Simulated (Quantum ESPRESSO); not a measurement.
# Moving one atom in Ge4Si3

The results below are calculated, not measured. They come from pw.x of Quantum ESPRESSO 7.5, a plane-wave density functional program, with PseudoDojo standard norm-conserving files (v0.5 for PBE, v0.4.1 for LDA and PBEsol). The cells are made up: elements, strain and atom displacements were drawn at random, and nothing was relaxed. There is no spin polarisation, spin-orbit coupling or dispersion term.

The cell has 8 sites of a zincblende or diamond lattice. Sites 1 to 4 hold Ge Ge empty Si; sites 5 to 8 hold Si Ge Si Ge. Cell vectors in Å: (5.645, 0.000, 0.000); (0.000, 5.645, 0.000); (0.000, 0.000, 5.645). Settings: PBE, cutoff 1061 eV, 6 x 6 x 6 k mesh shifted by half a step, Fermi-Dirac smearing of 0.1 eV.

Each run shifts the Ge atom on site 8 along z and leaves all else fixed. Site 2 is one of its nearest neighbours. E is the free energy of the cell above the lowest run shown.

| run | shift (Å) | Fz on site 8 (eV/Å) | Fz on site 2 (eV/Å) | P (GPa) | E (meV) |
| --- | --- | --- | --- | --- | --- |
| 1 | -0.1936 | 1.556 | -1.046 | -1.36 | 159.3 |
| 3 | -0.1443 | 1.186 | -0.938 | -1.57 | 91.7 |
| 4 | -0.0856 | 0.737 | -0.799 | -1.78 | 35.3 |
| 5 | -0.0216 | 0.245 | -0.638 | -1.96 | 3.9 |
| 6 | 0.0074 | 0.023 | -0.562 | -2.02 | 0.0 |
| 7 | 0.1441 | -1.002 | -0.177 | -2.16 | 67.7 |
| 2 | -0.1702 | ? | ? | ? | ? |

A rerun of one of these cells at 1347 eV and k mesh 8 x 8 x 8 moved values by no more than 0.005 eV in the cell's energy, 0.02 GPa in stress and 0.003 eV/Å in force.

## Worked fit

A parabola through the six runs shown gives Fz on site 8 = 0.083 - 7.58 u + 0.3 u² eV/Å, with u in Å and a scatter of 0.005 eV/Å. Minus the slope, 7.58 ± 0.10 eV/Å², is this atom's force constant along z at u = 0, with its periodic images moving too. The fitted force vanishes at u = 0.011 Å, where the energy should be lowest along this line. The error is the larger of the fit's own and the change that a cubic makes, rounded up.

## Withheld run

Question: what Fz on site 8 should run 2 give?

The fit gives 1.382 eV/Å. The calculation gave 1.381 eV/Å.

```
run  shift (Å)  Fz on site 8 (eV/Å)  Fz on site 2 (eV/Å)  P (GPa)  E (meV)
  2    -0.1702                1.381               -0.995    -1.46    124.9
```